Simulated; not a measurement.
Input file for the program:

Input:
```yaml
crystal:
  lattice:
    - [-1.5844735729, 1.5844735729, 1.5844735729]
    - [1.5844735729, -1.5844735729, 1.5844735729]
    - [1.5844735729, 1.5844735729, -1.5844735729]
  atoms:
    - { symbol: W, position: [0.0, 0.0, 0.0] }
kpoints:
  mp_grid: { grid: [18, 18, 18] }
  band_path:
    path:
      - [[0.0, 0.0, 0.0], [0.5, -0.5, 0.5], [0.0, 0.0, 0.5], [0.0, 0.0, 0.0], [0.25, 0.25, 0.25], [0.5, -0.5, 0.5]]  # Γ-H-N-Γ-P-H
      - [[0.25, 0.25, 0.25], [0.0, 0.0, 0.5]]  # P-N
    npoints: 18
hamiltonian:
  xc: r2scan
  pseudopotentials: { paw: { folder: ./paw }, kind: paw }
scf:
  n_extra_bands: 8
  convergence: { dr2_threshold: 0.0000000001 }
  occupations: { method: gaussian, width: 0.1 }
checkpoint: { write: metal.run }
output:
  forces: true
  stress: true
  eigenvalues: true
  cutoff_correction: 700 eV
  dos:
    e_range: [-15.0, 12.0]
    de: 0.05
    nscf_kmesh: { grid: [27, 27, 27] }
    projected: { site_lists: { cell: [W] } }
```

Output (shortened):

```
Pseudopotential: W, paw, valence charge 14
Functional definition: r2SCAN
Crystal: 1 atoms, lattice volume = 15.912 Å³
Basis set: ecut = 500 eV, 381 PW (Γ), exchange–correlation on 96×96×96 points (64 copies of the dense FFT grid, shifted against one another)
Bands: 15, of which v1, the nominal top of the filled ones, is band 7 counted from 1 (6 counted from 0)
Symmetry: 48 space group operations
Space group: Im-3m (ITA 229), of the structure as read, at distance tolerance 2.5e-5 Å
k-points: 195 of 5832
SCF iter   1: F=—  HF=-10398.278739 eV  |F-HF|=—  |Δ(HF+E_count)|=         —  Δρ=5.97e-2  dr2=4.65e-1  dr2_τ=2.34e-2  ethr=3.10e-3  ⟨swp⟩=5.0  Hψ=13818  notcnv=0  defer=121
preconditioner: auto → none
SCF iter   2: F=—  HF=-10398.234689 eV  |F-HF|=—  |Δ(HF+E_count)|=   4.41e-2  Δρ=2.58e-2  dr2=4.43e-2  dr2_τ=1.44e-2  ethr=3.10e-3  ⟨swp⟩=2.0  Hψ=5650  notcnv=0  defer=384
SCF iter   3: F=—  HF=-10398.250380 eV  |F-HF|=—  |Δ(HF+E_count)|=   1.57e-2  Δρ=8.14e-3  dr2=3.24e-3  dr2_τ=3.50e-4  ethr=3.16e-4  ⟨swp⟩=2.9  Hψ=4736  notcnv=0  defer=384
SCF iter   4: F=—  HF=-10398.252991 eV  |F-HF|=—  |Δ(HF+E_count)|=   2.61e-3  Δρ=3.54e-4  dr2=5.97e-6  dr2_τ=1.28e-6  ethr=2.31e-5  ⟨swp⟩=2.5  Hψ=3882  notcnv=0  defer=384
SCF iter   5: F=—  HF=-10398.253002 eV  |F-HF|=—  |Δ(HF+E_count)|=   1.17e-5  Δρ=2.46e-5  dr2=5.47e-8  dr2_τ=1.92e-8  ethr=4.26e-8  ⟨swp⟩=2.1  Hψ=3699  notcnv=0  defer=384
SCF iter   6: F=—  HF=-10398.253002 eV  |F-HF|=—  |Δ(HF+E_count)|=   5.75e-7  Δρ=2.33e-6  dr2=2.93e-10  dr2_τ=8.54e-11  ethr=3.90e-10  ⟨swp⟩=2.5  Hψ=3472  notcnv=0  defer=384
SCF iter   7: F=-10398.253002 eV  HF=-10398.253002 eV  |F-HF|=9.09e-12  |Δ(HF+E_count)|=  1.80e-10  Δρ=2.42e-7  dr2=9.25e-12  dr2_τ=1.49e-12  ethr=1.00e-12  ⟨swp⟩=8.5  Hψ=11435  notcnv=0
SCF 1 converged in 7 iterations: F = -10398.253002 eV  dr2 = 9.25e-12
NSCF: frozen V_eff on 110 k-points
NSCF: frozen V_eff on 560 k-points
SCF converged after 7 iterations
Free energy (F): -10398.253002 eV
Harris-Foulkes:  -10398.253002 eV  (|F-HF|=9.09e-12)
Internal energy: -10398.249464 eV  (E = F + TS)
E sigma→0 (E₀):  -10398.251233 eV
Entropy (-TS):   -0.003537 eV (-3.537 meV/atom)
Estimated correction to a cutoff of 700 eV: -0.002601 eV
Fermi energy:    22.170379 eV
--- Per-component energies (eV) ---
  E_band       = -99.922750
  E_kinetic    = 422.160275
  E_local      = -544.761235  (includes V_loc(G=0)·N_el)
  E_nonlocal   = -24.892791
  E_hartree    = 228.608597
  E_xc         = -250.416155
  E_vxc        = -252.786502  (∫ρ·V_xc dr)
  E_paw        = -8607.771422  (= ΣΔE_a)
  E_vpaw       = -170.041697  (= ΣTr[D̂ρ^β])
  E_aug_tail   = 0.000078  (compensation charges beyond the density's cutoff)
  E_vtau       = 13.182009  (kinetic-family band-sum trace: ∫τ·v_τ [+ j·A + Jᵃ·Aᵃ] dr)
  E_ewald      = -1620.588659
  E_core_change = -0.588154  (= ΣΔE_core)
  E_smearing   = -0.003537  (= −TS)
  E_closure    =  0.000000  (closes the sum)
  Σ components = -10398.253002   (vs F -10398.253002, Δ=0.00e0)
  [band-id]    e_kinetic+e_local+e_nonlocal+2·e_hartree+e_vxc+e_vpaw+e_augmentation_tail+e_vtau = -99.922668   (vs E_band -99.922750, Δ=8.22e-5)
--- Forces (eV/Å), atoms counted from 1 ---
  atom   1  W      0.00000000     0.00000000     0.00000000
  max |Σ_I F_I| component: 0.0 eV/Å
--- Stress (GPa, compression-positive) ---
       -0.000347       0.000000       0.000000
        0.000000      -0.000347       0.000000
        0.000000       0.000000      -0.000347
  P = ⅓ Tr σ = -0.0003 GPa (-0.003 kbar)
--- Band table (eV; the first three rows and the last of 195) ---
  k-point 0: bands = ["-53.8772", "-16.7544", "-16.7544", "-16.7544", "12.0681", "20.8913", "20.8913", "20.8913", "24.7222", "24.7222", "37.3135", "37.3135", "37.3135", "49.9093", "49.9093"]
  k-point 1: bands = ["-53.8728", "-16.7989", "-16.7682", "-16.7546", "12.2245", "20.7957", "20.8697", "21.0413", "24.5648", "24.7220", "37.4460", "37.5759", "37.6921", "48.5303", "49.3723"]
  k-point 2: bands = ["-53.8601", "-16.9258", "-16.8076", "-16.7552", "12.6765", "20.5314", "20.7782", "21.4861", "24.2247", "24.7292", "37.7769", "38.3387", "38.6520", "46.5608", "48.0120"]
  k-point 194: bands = ["-53.6207", "-17.7047", "-17.7047", "-17.7047", "16.1895", "16.1895", "27.4828", "27.4828", "27.4828", "30.7088", "30.7088", "30.7088", "39.4324", "45.8869", "45.8869"]
```

Cost: around 11 core-seconds (rough) on shared cores.

The cell was relaxed with r²SCAN under the symmetry of its start. The run is not spin-polarised. Scalar-relativistic: spin–orbit coupling is off unless named, which matters more the heavier the elements.

Potentials: the earlier of the program's two PAW sets. The files were generated under PBE; for other functionals the program regenerates the frozen cores, and for LDA and PBEsol the local potential too.

The program is a plane-wave DFT code.
